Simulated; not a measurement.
BeSnP2, ordered on the zincblende lattice (R3m) with 4 atoms a cell, relaxed with r2SCAN, was run under altered settings. All numbers are computed, without spin polarisation but where a row says otherwise.

```xyz
4
Lattice="1.9189 1.1079 6.3008 -1.9189 1.1079 6.3008 0.0000 -2.2157 6.3008" Properties=species:S:1:pos:R:3 pbc="T T T"
Be    1.9189    1.1079    6.4312
Sn    0.0000    0.0000    9.3072
P     0.0000    0.0000    6.8478
P     0.0000    0.0000   16.7940
```

The base run's other keys:
```yaml
kpoints:
  mp_grid: { grid: [4, 4, 4] }
hamiltonian:
  xc: hse06
scf:
  occupations: { method: fixed }
  n_extra_bands: 5
```

It takes 17 iterations with 1545 plane waves at 420 eV and 13 k points, and leaves a mean stress of -0.52 GPa. The gap over this mesh is 1.231 eV. It ran on 4 threads of Arm Neoverse N1, with other jobs on the host.

Outcomes, with energy and stress as changes against the base:
```tsv
setting	outcome	ΔF (meV/atom)	Δ mean stress (GPa)	gap on the mesh (eV)	iterations	wall time
PBE hybrid, exx coeff 0.35, unscreened	converged	–	-0.9	2.483	22	38 s
PBE hybrid, exx coeff 0.2, omega 0.1 1/Å	converged	–	+0.2	1.312	16	33 s
scf.occupations: fermi_dirac 0.001	converged	0.0	0.0	1.231	15	33 s
```
A dash marks a value that wasn't obtained or can't be compared. Stress is positive in compression. The base took 34 s.

- PBE hybrid, exx coeff 0.35, unscreened. That is 35 % exact exchange, at all ranges, against HSE06's 25 % screened at 0.208 1/Å. The mean stress moves by -0.9 GPa and the gap on the mesh by +1.252 eV (to 2.483). Totals of different functionals aren't comparable.
- PBE hybrid, exx coeff 0.2, omega 0.1 1/Å. That is 20 % exact exchange, screened with ω = 0.1 1/Å, against HSE06's 25 % screened at 0.208 1/Å. The mean stress moves by +0.2 GPa and the gap on the mesh by +0.081 eV (to 1.312). Totals of different functionals aren't comparable. The program warns that on this mesh the truncation of the exchange isn't bounded, so part of the change can be an error of the mesh.

Within 1 meV an atom, 0.1 GPa and 0.005 eV of the base stay: scf.occupations: fermi_dirac 0.001.

No spin-orbit coupling is included; it can move band edges with weight on the heavy atoms by tenths of an eV.

The program warns that its thresholds are loose for a hybrid's stress.

The meshes of the hybrids are coarse, so their gaps aren't converged to the digits shown.
